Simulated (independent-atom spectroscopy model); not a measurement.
Simulated: angle-resolved photoelectron peak ratio of a uniform film on a substrate, with effective attenuation lengths from TPP-2M inelastic mean free paths (nominal band gaps) corrected for elastic scattering by the single-scattering albedo, Dirac-Hartree-Slater cross sections, magic-angle geometry in the dipole approximation. Angles are from the surface normal. Film InP (4.59 g/cm³) on MgO (3.58 g/cm³), photon energy 9251.7 eV, peaks In 2p3/2 (film) and Mg 1s (substrate).

Attenuation lengths: 8.66 nm for the film peak in the film, 12.0 nm for the substrate peak in the film and 12.8 nm in the substrate.

Q: The model is R = R∞·[1 − exp(−d/(L_f cos θ))]/exp(−d/(L_s cos θ)), with L_f and L_s the lengths of the film and substrate peaks in the film, and R∞ = 2.697 the ratio of the two bulk signals. How thick is the film?

```tsv
emission angle (°)	film/substrate ratio
0	10.6
10	10.9
20	11.9
30	13.9
40	17.9
45	21.4
50	26.9
55	36.1
```

A: d = 18 nm. At normal emission 1 − exp(−d/L_f) = 0.875 and exp(−d/L_s) = 0.222, which gives R ≈ 10.6.
